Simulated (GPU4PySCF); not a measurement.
C10H12W (SMILES [WH2+2].c1cc[cH-]c1.c1cc[cH-]c1): values from several kinds of calculation

```tsv
quantity	value	level	conditions
dipole moment	1.41 D	PBE/def2-TZVPD, GPU4PySCF	[1]
dipole moment	1.63 D	ωB97M-V/def2-TZVPD, GPU4PySCF	[1]
highest occupied level	-3.79 eV	PBE/def2-TZVPD, GPU4PySCF	[1]
highest occupied level	-6.87 eV	ωB97M-V/def2-TZVPD, GPU4PySCF	[1]
mean static polarisability	145 bohr³	PBE/def2-TZVPD, GPU4PySCF	[1]
mean static polarisability	141 bohr³	ωB97M-V/def2-TZVPD, GPU4PySCF	[1]
orbital gap	3.03 eV	PBE/def2-TZVPD, GPU4PySCF	[1]
orbital gap	7.82 eV	ωB97M-V/def2-TZVPD, GPU4PySCF	[1]
```

[1] gas phase, geometry B3LYP-D3(BJ)/def2-TZVP.

Each value carries the errors of the level beside it; levels differ from row to row.
